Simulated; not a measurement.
A comparison from first-principles data. Write poles want the highest saturation polarisation; a perpendicular memory layer wants a low one, since shape anisotropy grows as its square.

The reference row is FeCo. All rows are magnetic metals at this level.

Computed with a plane-wave PAW program. net moment, volume per atom: PBEsol, relaxed cell.

Runs started from generated or typed cells of the structure named: hcp Co; fcc Ni; FeCo; bcc Fe. Not checked to be the ambient phase: MnNi3 (Cu3Au type); ZrFe2 (Fd-3m, cF24); Fe3Ga (Cu3Au type); MnZn (CsCl type). Magnetic states: MnNi3 (Cu3Au type) ferromagnetic, the lowest of the collinear orders tried; FeAl ferromagnetic, the lowest of the collinear orders tried; hcp Co ferromagnetic, the lowest of the collinear orders tried; ZrFe2 (Fd-3m, cF24) ferrimagnetic, the lowest of the collinear orders tried; Fe3Ga (Cu3Au type) ferromagnetic, the lowest of the collinear orders tried; fcc Ni ferromagnetic, the lowest of the collinear orders tried; FeCo ferromagnetic, the lowest of the collinear orders tried; MnZn (CsCl type) ferromagnetic, the lowest of the collinear orders tried; MnSi ferromagnetic, the lowest of the collinear orders tried; FeNi3 ferromagnetic, the lowest of the collinear orders tried; bcc Fe ferromagnetic, the lowest of the collinear orders tried. Spin–orbit coupling is left out unless named.

The figures follow from the printed values by these rules: μ₀M_s = 11.65 T × moment/V; thin-film shape anisotropy (μ₀M_s)²/2μ₀ = 0.3979 × (μ₀M_s)²; M_s = μ₀M_s/μ₀ = 795.8 kA/m per tesla.

```csv
crystal,net moment (μB/atom),V (Å³/atom),"Cr, Mn, Fe, Co and Ni share (%)",μ₀M_s (T),shape anisotropy (MJ/m³),M_s (kA/m)
MnNi3 (Cu3Au type),1.14,10.76,100,1.234,0.61,982
FeAl (CsCl type),0.33,11.51,50,0.334,0.044,266
hcp Co,1.57,10.37,100,1.764,1.2,1400
"ZrFe2 (Fd-3m, cF24)",0.97,13.82,67,0.818,0.27,651
Fe3Ga (Cu3Au type),1.71,11.65,75,1.710,1.2,1360
fcc Ni,0.63,10.38,100,0.707,0.20,563
"FeCo (CsCl type), reference",2.22,10.98,100,2.355,2.2,1870
MnZn (CsCl type),1.39,12.67,50,1.853,1.4,1470
MnSi (P2₁3),0.45,11.16,50,0.470,0.088,374
FeNi3 (Cu3Au type),1.19,10.62,100,1.305,0.68,1040
bcc Fe,2.08,10.81,100,2.242,2.0,1780
```

### Question
In one row the value of «μ₀M_s (T)» was worked out wrongly and carried along the row. Which row, and what follows once it is corrected?

### Answer
The row of MnZn (CsCl type) shows 1.853. From its own inputs, μ₀M_s = 11.65 × 1.39/12.67 = 1.278 T. Carried on: shape anisotropy: 0.3979 × 1.278² = 0.65 MJ/m³; M_s: 795.8 × 1.278 = 1020 kA/m. The other rows agree with the rules.

With the correction: Ranking by saturation polarisation, highest first: FeCo (2.355 ± 0.097) ≈ bcc Fe (2.242 ± 0.092), hcp Co (1.764 ± 0.073) ≈ Fe3Ga (Cu3Au type) (1.710 ± 0.071), FeNi3 (1.305 ± 0.054) ≈ MnZn (CsCl type) (1.278 ± 0.053) ≈ MnNi3 (Cu3Au type) (1.234 ± 0.051), ZrFe2 (Fd-3m, cF24) (0.818 ± 0.034), fcc Ni (0.707 ± 0.029), MnSi (0.470 ± 0.019), FeAl (0.334 ± 0.014). The ± follows from allowances picked for this note (net moment 4 %, volume per atom 1 %), carried to first order and added in quadrature; ≈ joins neighbours closer than their two ± added in quadrature.

Moments are spin-only and for 0 K, and no ordering temperature is computed, so some rows may not be ordered at room temperature. Ordered FeAl is not ferromagnetic in experiment even when cold: its moment here is a known failure of such functionals. MnSi is really a long-period helimagnet at low temperature, run here as a ferromagnet. Where several phases of a formula are at hand, those over 0.1 eV/atom above the lowest were not drawn (by r²SCAN where it compared them, else by the largest value; a layered or molecular lowest phase counts only with a dispersion term); other phases could lie lower still. Apart from FeAl, the rows are a sample of familiar magnets and of other metals with μ₀M_s over 0.8 T and half their atoms or more magnetic. Limits of the draw: over 0.1 μB an atom, familiar magnets or orders found lowest among those tried. As a rule kept out of such tables: 4f compounds, open-shell compounds run without a Hubbard term, cells found unstable in the tests at hand, cells close to a higher symmetry, and runs set to a pressure or over 12 % in volume from the crystal's fullest run.
